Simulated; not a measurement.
Ti4GaC3 in space group P6_3/mmc (No. 194; Pearson symbol hP16), PBE in a plane-wave PAW code, all energies at zero smearing, with the estimated change up to a 700 eV cutoff added, with one set of potentials and settings (totals compare only within such a set). Cell of 16 atoms (8 Ti, 2 Ga, 6 C): -29082.288 eV.

| element | reference phase | E (eV/atom) |
|---|---|---|
| Ti | P6/mmm, 3 atoms in the cell | -2499.6763 |
| Ga | Cmce, 4 atoms in the cell | -3783.0259 |
| C | P6_3/mmc, 4 atoms in the cell | -250.9463 |

Formation energy per atom, worked out: (-29082.288 − 8×(-2499.6763) − 2×(-3783.0259) − 6×(-250.9463))/16 = -0.822 eV/atom (-79 kJ per mol of atoms), at 0 K, without zero-point energy or fitted corrections.

The first step of the workflow began from a Materials Project structure, measured or hypothetical; the Crystallography Open Database copy checked does not list it. Whether it is the stable phase at ambient conditions was not checked. The cell was relaxed with PBE under the symmetry of its start; its stability against distortions is not shown here. No spin polarisation was allowed. The references are the lowest solids computed at this level, not always the standard phases.

Potentials: the earlier of the program's two PAW sets.
